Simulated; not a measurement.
I:
```cif
data_I8
_chemical_formula_sum 'I8'
_space_group_name_H-M_alt 'Cmce'
_space_group_IT_number 64
_space_group_name_Hall '-C 2ac 2'
_cell_length_a 7.15114
_cell_length_b 4.32282
_cell_length_c 9.52800
_cell_angle_alpha 90.000
_cell_angle_beta 90.000
_cell_angle_gamma 90.000
loop_
_atom_site_label
_atom_site_type_symbol
_atom_site_symmetry_multiplicity
_atom_site_Wyckoff_symbol
_atom_site_fract_x
_atom_site_fract_y
_atom_site_fract_z
_atom_site_occupancy
I1 I 8 f 0.00000 0.32099 0.37694 1
```
(The calculation used a cell of 4 atoms; values per cell refer to that cell.)

Relaxed at zero pressure with the unnamed program at the LDA level (PAW).

**Question.** The volume is raised by 3 % and shape and atoms relax at that volume. What pressure results, and how do the axes share the change?

**Answer.** -0.4 GPa; a 2.0 %, b 0.7 %, c 0.3 %; the energy rises by 1 meV/atom.

**Question.** The gap sampled on the k-mesh is 0.70 eV before. And after?

**Answer.** 0.73 eV.

**Question.** Give the new structure.

**Answer.** 
Space group Cmce (No. 64); a = 7.297 Å, b = 4.352 Å, c = 9.554 Å, α = 90.00°, β = 90.00°, γ = 90.00°

```
atom  site  symmetry       x       y       z
----  ----  --------  ------  ------  ------
I       8f       m..  0.0000  0.3230  0.3770
```

The phase is kept; no other phase was compared at this pressure.

Symmetry was held in the LDA relaxation. A crystal of weakly bound molecules computed without a dispersion correction: the cell and the soft elastic constants depend strongly on that. Scalar-relativistic: spin–orbit coupling is off unless named, which matters more the heavier the elements.

Potentials: the later of the program's two PAW sets.
